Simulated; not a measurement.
A plane-wave DFT run (scalar-relativistic PAW potentials unless the input names others): input and command.

```yaml
crystal:
  lattice:
    - [5.5501634424, 0.0, 0.0]
    - [-2.7750817212, 4.8065825363, 0.0]
    - [0.0, 0.0, 4.4006453161]
  atoms:
    - { symbol: Re, position: [0.1590194486, 0.3180388971, 0.25] }
    - { symbol: Re, position: [0.6819611029, 0.8409805514, 0.25] }
    - { symbol: Re, position: [0.1590194486, 0.8409805514, 0.25] }
    - { symbol: Re, position: [0.8409805514, 0.6819611029, 0.75] }
    - { symbol: Re, position: [0.3180388971, 0.1590194486, 0.75] }
    - { symbol: Re, position: [0.8409805514, 0.1590194486, 0.75] }
    - { symbol: Pt, position: [0.3333333333, 0.6666666667, 0.75] }
    - { symbol: Pt, position: [0.6666666667, 0.3333333333, 0.25] }
basis:
  ecutwfc: 500
  ecutrho_ratio: 1
kpoints:
  mp_grid: { grid: [12, 12, 8] }
hamiltonian:
  xc: r2scan
scf:
  occupations: { method: gaussian, width: 0.1 }
  max_iter: 50
output:
  forces: true
  eigenvalues: true
  stress: true
```

```bash
dft run input.yaml --threads 1 --pin off --max-ram 2560MiB --backend cpu --events-out ev --progress --plain --runs-dir out
```

Abridged log:
```
Basis set: ecut = 500 eV, 2927 PW (Γ), exchange–correlation on 128×128×120 points (64 copies of the dense FFT grid, shifted against one another)
Bands: 76, of which v1, the nominal top of the filled ones, is band 63 counted from 1 (62 counted from 0)
Symmetry: 24 space group operations
k-points: 95 of 1152
SCF iter   1: F=—  HF=-90361.873116 eV  |F-HF|=—  |Δ(HF+E_count)|=         —  Δρ=1.45e-2  dr2=1.42e-1  dr2_τ=7.78e-1  ethr=1.77e-3  ⟨swp⟩=5.8  Hψ=24642  notcnv=0
SCF iter   2: F=—  HF=-90362.184408 eV  |F-HF|=—  |Δ(HF+E_count)|=   3.11e-1  Δρ=9.52e-3  dr2=4.48e-2  dr2_τ=4.63e-3  ethr=1.13e-4  ⟨swp⟩=2.0  Hψ=15033  notcnv=0  defer=477
SCF iter   3: F=—  HF=-90362.211191 eV  |F-HF|=—  |Δ(HF+E_count)|=   2.68e-2  Δρ=2.61e-3  dr2=6.81e-3  dr2_τ=2.39e-3  ethr=3.55e-5  ⟨swp⟩=2.0  Hψ=12534  notcnv=0  defer=477
SCF iter   4: F=—  HF=-90362.212352 eV  |F-HF|=—  |Δ(HF+E_count)|=   1.16e-3  Δρ=6.33e-4  dr2=2.50e-4  dr2_τ=5.57e-5  ethr=5.40e-6  ⟨swp⟩=2.0  Hψ=9669  notcnv=0  defer=477
SCF iter   5: F=—  HF=-90362.212506 eV  |F-HF|=—  |Δ(HF+E_count)|=   1.53e-4  Δρ=1.31e-4  dr2=2.19e-5  dr2_τ=1.34e-5  ethr=1.98e-7  ⟨swp⟩=2.0  Hψ=12429  notcnv=0  defer=477
SCF iter   6: F=—  HF=-90362.212525 eV  |F-HF|=—  |Δ(HF+E_count)|=   1.94e-5  Δρ=2.95e-5  dr2=5.97e-7  dr2_τ=8.33e-8  ethr=1.74e-8  ⟨swp⟩=2.0  Hψ=10075  notcnv=0  defer=477
SCF iter   7: F=-90362.212526 eV  HF=-90362.212526 eV  |F-HF|=7.00e-9  |Δ(HF+E_count)|=   5.26e-7  Δρ=5.78e-6  dr2=3.49e-8  dr2_τ=2.66e-9  ethr=7.94e-11  ⟨swp⟩=8.7  Hψ=28141  notcnv=0
SCF 1 converged in 7 iterations: F = -90362.212526 eV  dr2 = 3.49e-8
SCF converged after 7 iterations
Free energy (F): -90362.212526 eV
Harris-Foulkes:  -90362.212526 eV  (|F-HF|=7.00e-9)
Internal energy: -90362.204073 eV  (E = F + TS)
E sigma→0 (E₀):  -90362.208299 eV
Entropy (-TS):   -0.008453 eV (-1.057 meV/atom)
Fermi energy:    24.400847 eV
--- Forces (eV/Å), atoms counted from 1 ---
  atom   1  Re     0.00000000     0.06450205     0.00000000
  atom   2  Re    -0.05586042    -0.03225103     0.00000000
  atom   3  Re     0.05586042    -0.03225103     0.00000000
  atom   4  Re     0.00000000    -0.06450205     0.00000000
  atom   5  Re     0.05586042     0.03225103     0.00000000
  atom   6  Re    -0.05586042     0.03225103     0.00000000
  atom   7  Pt     0.00000000     0.00000000     0.00000000
  atom   8  Pt     0.00000000     0.00000000     0.00000000
--- Stress (GPa, compression-positive) ---
       17.053456       0.000000       0.000000
        0.000000      17.053456       0.000000
        0.000000       0.000000      15.338438
  P = ⅓ Tr σ = 16.4818 GPa (164.818 kbar)
```

Question: Find the fault.

Answer: The fault is a density cutoff too low for products of the waves, which reach up to 4 times the waves' cutoff (basis.ecutrho_ratio: not typed → 1, the first being the value of the sound run). Setting it back cures it. The log, from which this was withheld above, says: «Warning: basis.ecutrho_ratio = 1 (ecutrho = 500 eV) is below the records' recommended 2000 eV» «settings of this run that can trade accuracy for cost: basis.ecutrho_ratio < 4. Do not mix this run's numbers with those of runs without the same settings; the input reference describes each key» The run converged all the same, with an energy at zero smearing 199 meV/atom below the reference's, pressure 16.48 GPa, largest force 0.065 eV/Å, no gap on the mesh, so convergence alone doesn't show that an input is right. A reference run on usual settings, whose relaxation ended at this geometry, converged, and the end of its own relaxation has pressure 0.00 GPa, largest force 0.002 eV/Å, no gap on the mesh.

The run took 88 s on 1 thread of Intel(R) Xeon(R) Platinum 8488C (Sapphire Rapids), with other jobs on the host, peak memory 1.1 GiB.